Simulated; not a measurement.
Input file for the program:

Input:
```yaml
crystal:
  lattice:
    - [3.3252431279, 5.8248001894, 0.0]
    - [-3.3252431279, 5.8248001894, 0.0]
    - [-2.1444861539, 0.0, 6.2811160433]
  atoms:
    - { symbol: Ga, position: [0.2788676797, 0.2183370234, 0.5049825424] }
    - { symbol: Ga, position: [0.7816629766, 0.7211323203, 0.0049825424] }
    - { symbol: Ga, position: [0.5857924498, 0.5856902815, 0.501188865] }
    - { symbol: Ga, position: [0.4143097185, 0.4142075502, 0.001188865] }
    - { symbol: Se, position: [0.7490199579, 0.4067504637, 0.889217903] }
    - { symbol: Se, position: [0.5932495363, 0.2509800421, 0.389217903] }
    - { symbol: Se, position: [0.2109985748, 0.9537849379, 0.3582231231] }
    - { symbol: Se, position: [0.0462150621, 0.7890014252, 0.8582231231] }
    - { symbol: Se, position: [0.9030267358, 0.6226826918, 0.3939775665] }
    - { symbol: Se, position: [0.3773173082, 0.0969732642, 0.8939775665] }
kpoints:
  mp_grid: { grid: [5, 5, 5] }
hamiltonian:
  xc: pbesol
  pseudopotentials: { kind: paw }
scf:
  occupations: { method: fixed }
dielectric: {}
```

Output (shortened):

```
zone centre: on kpoints.mp_grid the ground state, and the responses unless they are solved on pairs of k-points, stand on 63 of the mesh's 125 k-points, …
Pseudopotentials: kind: paw
Pseudopotential: Ga, paw, valence charge 13
Pseudopotential: Se, paw, valence charge 16
Functional definition: PBEsol
Crystal: 10 atoms, lattice volume = 243.316 Å³
Basis set: ecut = 420 eV, 4739 PW (Γ), exchange–correlation on 90×90×96 points (8 copies of the dense FFT grid, shifted against one another)
Bands: 89, of which v1, the nominal top of the filled ones, is band 74 counted from 1 (73 counted from 0)
Symmetry: 2 space group operations
k-points: 63 of 125 (irreducible under 1 space group operation, time reversal used)
PAW frozen core: Ga, regenerated for the run's functional, and the local potential with it
PAW frozen core: Se, regenerated for the run's functional, and the local potential with it
Initial wavefunctions: pseudopotential atomic-orbital guess
Eigensolver: davidson
Functional: x = pbesol(κ = 0.804, μ = 0.12345679012345678), c = pbesol(β = 0.046)
SCF iter   1: F=—  HF=-47523.659200 eV  |F-HF|=—  |Δ(HF+E_count)|=         —  Δρ=2.96e-3  dr2=2.51e-2  ethr=1.77e-3  ⟨swp⟩=5.0  Hψ=18310  notcnv=0  defer=798
all-band conjugate gradients solve this SCF's bands
preconditioner: auto → Resta (q_TF=auto, 2.511 Å⁻¹)
SCF iter   2: F=—  HF=-47523.651623 eV  |F-HF|=—  |Δ(HF+E_count)|=   7.58e-3  Δρ=1.19e-3  dr2=4.12e-3  ethr=1.69e-5  ⟨swp⟩=2.0  Hψ=9387  notcnv=0  defer=819
SCF iter   3: F=—  HF=-47523.651580 eV  |F-HF|=—  |Δ(HF+E_count)|=   4.32e-5  Δρ=5.31e-4  dr2=7.36e-4  ethr=2.79e-6  ⟨swp⟩=2.0  Hψ=6241  notcnv=0  defer=819
SCF iter   4: F=—  HF=-47523.651707 eV  |F-HF|=—  |Δ(HF+E_count)|=   1.27e-4  Δρ=2.05e-4  dr2=1.07e-4  ethr=4.98e-7  ⟨swp⟩=2.0  Hψ=7649  notcnv=0  defer=769
SCF iter   5: F=—  HF=-47523.651729 eV  |F-HF|=—  |Δ(HF+E_count)|=   2.25e-5  Δρ=6.47e-5  dr2=1.23e-5  ethr=7.25e-8  ⟨swp⟩=2.0  Hψ=7753  notcnv=0  defer=626
SCF iter   6: F=—  HF=-47523.651693 eV  |F-HF|=—  |Δ(HF+E_count)|=   3.66e-5  Δρ=2.16e-5  dr2=9.37e-7  ethr=8.29e-9  ⟨swp⟩=2.0  Hψ=7693  notcnv=0  defer=626
SCF iter   7: F=—  HF=-47523.651694 eV  |F-HF|=—  |Δ(HF+E_count)|=   1.65e-6  Δρ=4.47e-6  dr2=5.89e-8  ethr=6.33e-10  ⟨swp⟩=2.0  Hψ=9630  notcnv=0  defer=626
SCF iter   8: F=—  HF=-47523.651695 eV  |F-HF|=—  |Δ(HF+E_count)|=   6.69e-8  Δρ=1.71e-6  dr2=9.69e-9  ethr=3.98e-11  ⟨swp⟩=2.0  Hψ=9643  notcnv=0  defer=626
SCF iter  11: F=-47523.651695 eV  HF=-47523.651695 eV  |F-HF|=7.28e-12  |Δ(HF+E_count)|=  1.53e-10  Δρ=8.65e-8  dr2=2.12e-11  ethr=1.00e-12  ⟨swp⟩=9.1  Hψ=22797  notcnv=0
SCF 1 converged in 11 iterations: F = -47523.651695 eV  dr2 = 2.12e-11
NSCF: frozen V_eff on 10 k-points
DFPT response loops at Γ: preconditioner auto → Resta (q_TF=auto, 2.511 Å⁻¹)  ε∞=7.5 (no band partly filled) …
── the response to a field inside a basis, on 10×10×10 k-points: an SCF that follows is theirs, and a resumed run solves both again ──
Crystal: 10 atoms, lattice volume = 243.316 Å³
Bands: 75, of which v1, the nominal top of the filled ones, is band 74 counted from 1 (73 counted from 0)
k-points: 275 of 1000 (time reversal used)
Initial density: handed on by an earlier stage of this run
Initial wavefunctions: pseudopotential atomic-orbital guess (no wavefunctions were taken with the density)
Eigensolver: Dense (275 Hₖ)
SCF iter   1: F=—  HF=-47523.497511 eV  |F-HF|=—  |Δ(HF+E_count)|=         —  Δρ=3.00e-4  dr2=8.02e-5  ethr=1.00e-1
all-band conjugate gradients don't solve this SCF's bands (scf.eigensolver.kind)
preconditioner: auto → Resta (q_TF=auto, 2.511 Å⁻¹)
SCF iter   2: F=—  HF=-47523.497541 eV  |F-HF|=—  |Δ(HF+E_count)|=   2.93e-5  Δρ=1.75e-4  dr2=3.51e-5  ethr=5.42e-8
SCF iter   3: F=—  HF=-47523.497562 eV  |F-HF|=—  |Δ(HF+E_count)|=   2.16e-5  Δρ=7.35e-5  dr2=7.91e-6  ethr=2.37e-8
SCF iter   4: F=—  HF=-47523.497567 eV  |F-HF|=—  |Δ(HF+E_count)|=   4.80e-6  Δρ=1.16e-5  dr2=4.58e-7  ethr=5.34e-9
SCF iter   5: F=-47523.497567 eV  HF=-47523.497567 eV  |F-HF|=3.13e-9  |Δ(HF+E_count)|=   3.48e-7  Δρ=4.19e-6  dr2=6.52e-8  ethr=3.09e-10
SCF 1 converged in 5 iterations: F = -47523.497567 eV  dr2 = 6.52e-8
DFPT response loops at Γ: preconditioner auto → Resta (q_TF=auto, 2.511 Å⁻¹)  ε∞=6.9 (no band partly filled) …
WARN: field response: inside a basis, on 10×10×10 points, no mesh in reach settles it …
SCF converged after 11 iterations
Free energy (F): -47523.651695 eV
Harris-Foulkes:  -47523.651695 eV  (|F-HF|=7.28e-12)
Internal energy: -47523.651695 eV  (E = F + TS)
E sigma→0 (E₀):  -47523.651695 eV
Fermi energy:    7.105106 eV
--- Per-component energies (eV) ---
  E_band       = -2654.439302
  E_kinetic    = 1172.500013
  E_local      = -23529.963156  (includes V_loc(G=0)·N_el)
  E_nonlocal   = -1847.527520
  E_hartree    = 11357.773461
  E_xc         = -891.955902
  E_vxc        = -818.290645  (∫ρ·V_xc dr)
  E_paw        = -19009.919855  (= ΣΔE_a)
  E_vpaw       = -346.700717  (= ΣTr[D̂ρ^β])
  E_aug_tail   = -0.003977  (compensation charges beyond the density's cutoff)
  E_ewald      = -14784.057374
  E_core_change = 9.502614  (= ΣΔE_core)
  E_smearing   =  0.000000  (= −TS)
  E_closure    =  0.000000  (closes the sum)
  Σ components = -47523.651695   (vs F -47523.651695, Δ=0.00e0)
  [band-id]    e_kinetic+e_local+e_nonlocal+2·e_hartree+e_vxc+e_vpaw+e_augmentation_tail = -2654.439079   (vs E_band -2654.439302, Δ=2.23e-4)
--- Band table (eV; the first three rows and the last of 63) ---
  k-point 0: bands = ["-40.5417", "-40.5417", "-40.5413", "-40.5410", "-40.5147", "-40.5147", "-40.5135", "-40.5133", "-40.4786", "-40.4786", "-40.4757", "-40.4756", "-40.4553", "-40.4551", "-40.4470", "-40.4470", "-40.4439", "-40.4439", "-40.4228", "-40.4227", "-39.8203", "-39.8203", "-39.8159", "-39.8159", "-39.6956", "-39.6955", "-39.6606", "-39.6606", "-39.6346", "-39.6345", "-8.0346", "-8.0069", "-7.9999", "-7.9681", "-7.9266", "-7.8208", "-7.8144", "-7.8083", "-7.8033", "-7.7948", "-7.7794", "-7.7767", "-7.7580", "-7.7520", "-7.7453", "-7.7434", "-7.7354", "-7.7254", "-7.7248", "-7.7176", "-7.0480", "-5.5779", "-5.4575", "-5.3711", "-4.8896", "-4.7748", "0.2199", "0.2425", "0.3373", "2.1676", "2.7406", "2.8954", "2.9863", "3.5559", "3.6884", "4.3375", "4.4899", "4.8111", "5.4077", "5.9694", "6.1147", "6.5781", "6.8986", "7.1051", "8.1837", "8.6927", "9.4978", "10.0194", "11.2274", "11.5398", "11.5662", "11.8218", "11.8517", "12.2400", "12.3511", "12.5847", "13.0998", "13.5154", "13.6639"]
  k-point 1: bands = ["-40.5417", "-40.5417", "-40.5413", "-40.5410", "-40.5147", "-40.5147", "-40.5135", "-40.5133", "-40.4786", "-40.4786", "-40.4757", "-40.4756", "-40.4553", "-40.4551", "-40.4470", "-40.4470", "-40.4439", "-40.4439", "-40.4228", "-40.4227", "-39.8203", "-39.8203", "-39.8159", "-39.8159", "-39.6956", "-39.6955", "-39.6606", "-39.6606", "-39.6346", "-39.6345", "-8.0271", "-8.0060", "-8.0017", "-7.9708", "-7.9242", "-7.8430", "-7.8127", "-7.8086", "-7.8055", "-7.7957", "-7.7787", "-7.7770", "-7.7578", "-7.7527", "-7.7448", "-7.7416", "-7.7359", "-7.7267", "-7.7247", "-7.7186", "-6.9266", "-5.7616", "-5.4485", "-5.3789", "-4.8747", "-4.7850", "0.2357", "0.3086", "0.5587", "2.1664", "2.6213", "3.0426", "3.1585", "3.2949", "3.6968", "4.3001", "4.4012", "4.9215", "5.4184", "5.8562", "6.0595", "6.2694", "6.6928", "6.8418", "8.8175", "8.8409", "9.7971", "9.9057", "10.9265", "11.1393", "11.6629", "11.9888", "12.1631", "12.3320", "12.4518", "12.7177", "13.0240", "13.6625", "13.8160"]
  k-point 2: bands = ["-40.5417", "-40.5417", "-40.5412", "-40.5411", "-40.5147", "-40.5147", "-40.5134", "-40.5134", "-40.4786", "-40.4786", "-40.4756", "-40.4756", "-40.4552", "-40.4552", "-40.4470", "-40.4470", "-40.4439", "-40.4439", "-40.4228", "-40.4227", "-39.8203", "-39.8203", "-39.8159", "-39.8159", "-39.6955", "-39.6955", "-39.6606", "-39.6606", "-39.6346", "-39.6345", "-8.0130", "-8.0063", "-7.9979", "-7.9807", "-7.9140", "-7.8865", "-7.8096", "-7.8078", "-7.8036", "-7.7989", "-7.7776", "-7.7773", "-7.7568", "-7.7548", "-7.7433", "-7.7415", "-7.7337", "-7.7298", "-7.7235", "-7.7210", "-6.6073", "-6.1750", "-5.4258", "-5.3994", "-4.8444", "-4.8114", "0.2513", "0.2673", "1.2951", "1.9583", "2.7046", "2.9245", "3.2495", "3.2513", "3.7988", "4.1911", "4.3884", "4.4276", "5.4586", "5.5750", "6.0628", "6.1523", "6.6190", "6.7126", "9.0312", "9.1785", "9.6642", "9.9755", "11.1094", "11.5147", "11.6204", "11.9196", "12.4342", "12.4828", "12.5976", "12.7275", "12.9664", "13.3384", "13.7513"]
  k-point 62: bands = ["-40.5417", "-40.5417", "-40.5413", "-40.5410", "-40.5147", "-40.5147", "-40.5134", "-40.5134", "-40.4786", "-40.4786", "-40.4757", "-40.4756", "-40.4553", "-40.4551", "-40.4470", "-40.4470", "-40.4439", "-40.4439", "-40.4228", "-40.4227", "-39.8204", "-39.8203", "-39.8159", "-39.8159", "-39.6956", "-39.6955", "-39.6606", "-39.6606", "-39.6346", "-39.6345", "-8.0323", "-8.0120", "-7.9836", "-7.9466", "-7.9361", "-7.9068", "-7.8081", "-7.8015", "-7.7959", "-7.7924", "-7.7821", "-7.7789", "-7.7602", "-7.7557", "-7.7489", "-7.7408", "-7.7316", "-7.7263", "-7.7213", "-7.7194", "-6.3956", "-5.9565", "-5.6621", "-5.4390", "-5.1517", "-4.9103", "0.3629", "0.7354", "0.9895", "1.7416", "2.8696", "3.1964", "3.4073", "4.0402", "4.1732", "4.3779", "4.4600", "4.7107", "5.0643", "5.2079", "5.5125", "5.6652", "6.2289", "6.7029", "9.2652", "9.3971", "9.6204", "9.8180", "10.1027", "10.4052", "11.3527", "11.6767", "11.8021", "12.1251", "12.8400", "13.2016", "13.4522", "13.6905", "13.9858"]
  band table: 89 of 89 bands, residual norms ≤ 1.0e-3 eV
--- Dielectric response (ions clamped): 3 representative field directions + reference, inside a basis on a mesh of 1000 k-points (Σ response iterations 18) ---
  ε∞ (high-frequency dielectric tensor):
        8.350370     0.000000    -0.194495
        0.000000     8.273926     0.000000
       -0.194495     0.000000     8.944576
  Born effective charges Z* (e; rows j = field, columns β = displacement):
    site 0:
         2.57864   -0.56510    0.05429
         0.56619    2.57014    0.39518
         0.14169   -0.38907    2.67833
    site 1:
         2.57864    0.56510    0.05429
        -0.56619    2.57014   -0.39518
         0.14169    0.38907    2.67833
    site 2:
         2.72682    0.52104   -0.13645
        -0.74155    2.54322   -0.03820
        -0.24062   -0.07584    2.64862
    site 3:
         2.72682   -0.52104   -0.13645
         0.74155    2.54322    0.03820
        -0.24062    0.07584    2.64862
    site 4:
        -1.00569   -0.14464    0.41923
        -0.01647   -2.29554    0.12845
         0.50896   -0.09787   -2.23311
    site 5:
        -1.00569    0.14464    0.41923
         0.01647   -2.29554   -0.12845
         0.50896    0.09787   -2.23311
    site 6:
        -2.15406    0.40305   -0.06514
         0.41890   -1.58214   -0.02139
        -0.10588    0.12045   -1.27258
    site 7:
        -2.15406   -0.40305   -0.06514
        -0.41890   -1.58214    0.02139
        -0.10588   -0.12045   -1.27258
    site 8:
        -2.14571   -0.61490   -0.27193
        -0.46125   -1.23568    0.50477
        -0.30415    0.53991   -1.82126
    site 9:
        -2.14571    0.61490   -0.27193
         0.46125   -1.23568   -0.50477
        -0.30415   -0.53991   -1.82126
  Z* charge neutrality: 3.146e-2 e pre-enforcement
  solved inside a basis spanned on kpoints, on 10×10×10 k-points, which do not settle them: ε∞ is read to err by 1.1e-1, Z* by 1.0e-1 e (field_mesh …
```

Cost: very roughly 50 core-minutes on shared cores.

Space group Cc. The first step of the workflow began from a Materials Project structure, measured or hypothetical; the Crystallography Open Database files this formula in space group No. 9, but the cells were not matched. Whether it is the stable phase at ambient conditions was not checked. The cell was relaxed with PBEsol under the symmetry of its start; whether a distortion lowers the energy is not shown. Scalar-relativistic: spin–orbit coupling is off unless named, which matters more the heavier the elements.

Potentials: the later of the program's two PAW sets.

The program is a plane-wave DFT code.
